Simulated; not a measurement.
A starting guess for Ir:

```
CELL_PARAMETERS angstrom
      2.51218     0.00000     0.00000
      0.00000     2.51218     0.00000
      0.00000     0.00000     2.51218
ATOMIC_POSITIONS crystal
  Ir 0.00000 0.00000 0.00000
```

What pressure does DFT-r²SCAN with PAW potentials find here?

14.6 GPa.

Cell and atoms are relaxed under the start's symmetry. What changes?

The volume grows by 5.0 % and the energy changes by -34 meV/atom; space group Pm-3m. Structure at the end of this first relaxation, on a 13×13×13 k-mesh:
```
CELL_PARAMETERS angstrom
      2.55303     0.00000     0.00000
      0.00000     2.55303     0.00000
      0.00000     0.00000     2.55303
ATOMIC_POSITIONS crystal
  Ir 0.00000 0.00000 0.00000
```

A made-up cell: these elements were put on the sites of a structure type; neither database checked (COD, Materials Project) lists it. It is not the phase usual at ambient conditions (space group No. 225). The cell was relaxed with r²SCAN under the symmetry of its start; its stability against distortions is not shown here. No spin polarisation was allowed. Scalar-relativistic: spin–orbit coupling is off unless named, which matters more the heavier the elements.

Potentials: the earlier of the program's two PAW sets. The files were generated under PBE; for other functionals the program regenerates the frozen cores, and for LDA and PBEsol the local potential too.
